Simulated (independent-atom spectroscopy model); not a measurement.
## Electron backscattering and penetration of MgNi₃C

Material: MgNi₃C, density 6.383 g/cm³ (from a cell in the Crystallography Open Database). Simulated by single-scattering Monte Carlo in a thick homogeneous target (6000 tracks per energy, so values carry statistical noise): Dirac partial-wave elastic cross sections of free atoms and continuous slowing down by the Joy-Luo formula, without straggling or secondary electrons. Tracks are followed down to 3 % of the beam energy or 100 eV, whichever is larger.

Beam tilt 70° from the normal.

```tsv
beam (keV)	backscatter coefficient	mean exit energy / beam energy	depth holding 99 % of tracks (nm)	median deposition depth (nm)	radius holding 90 % of exits (nm)
7	0.55	0.79	210	50	140
25	0.56	0.81	1700	450	1100
50	0.56	0.81	5500	1500	3500
```

Run: 1.3 s of CPU time on 1 thread of Intel(R) Xeon(R) Processor @ 2.60GHz (shared host), peak memory 0.87 GiB.
